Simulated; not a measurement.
YN:
```
YN
1.0
    0.00000     2.42808     2.42808
    2.42808     0.00000     2.42808
    2.42808     2.42808     0.00000
Y N
1 1
Direct
  0.00000   0.00000   0.00000
  0.50000   0.50000   0.50000
```

Relaxed with PBEsol.

### Question
Decompose the optical modes at the zone centre into irreducible representations, and say which are infrared and Raman allowed.

### Answer
Point group m-3m: Γ_opt = T1u. Infrared: T1u. Raman: none.

### Question
Assign frequencies (DFPT, PBEsol (plane waves, PAW); without the LO–TO term).

### Answer
T1u 155 cm⁻¹.

Space group Fm-3m (rock salt). The cell was relaxed with PBEsol under the symmetry of its start; phonons on a q-mesh show no instability. The run is not spin-polarised.

Potentials: the later of the program's two PAW sets.
